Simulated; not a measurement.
InAs:
```cif
data_As2In2
_chemical_formula_sum 'In2 As2'
_space_group_name_H-M_alt 'P 1'
_space_group_IT_number 1
_cell_length_a 4.29439
_cell_length_b 4.29439
_cell_length_c 7.05647
_cell_angle_alpha 90.000
_cell_angle_beta 90.000
_cell_angle_gamma 120.000
loop_
_space_group_symop_operation_xyz
  'x, y, z'
loop_
_atom_site_label
_atom_site_type_symbol
_atom_site_fract_x
_atom_site_fract_y
_atom_site_fract_z
_atom_site_occupancy
In1 In 0.66667 0.33333 0.50053 1
In2 In 0.33333 0.66667 0.00053 1
As1 As 0.66667 0.33333 0.87497 1
As2 As 0.33333 0.66667 0.37497 1
```

Relaxed with PBEsol.

Q: Decompose the optical modes at the zone centre into irreducible representations, and say which are infrared and Raman allowed.

A: Point group 6mm: Γ_opt = A1 + 2B1 + E1 + 2E2. Infrared: A1, E1. Raman: A1, E1, E2.

Q: Assign frequencies (DFPT, PBEsol in a plane-wave PAW code).

A: E2 38, B1 147, B1 201, E2 206, A1 208, E1 211 cm⁻¹.

Subscripts of B labels follow the axes of the standard setting.

Space group P6_3mc (wurtzite). The first step of the workflow began from a Materials Project structure, measured or hypothetical; the Crystallography Open Database copy checked does not list it. It is not the phase usual at ambient conditions (space group No. 216). The cell was relaxed with PBEsol under the symmetry of its start; of distortions, only those at the zone centre were tested. As this level gives no gap, phonon frequencies hold no LO–TO term and depend on the k-mesh and smearing (Fermi–Dirac, 0.1 eV here).

Potentials: the later of the program's two PAW sets.
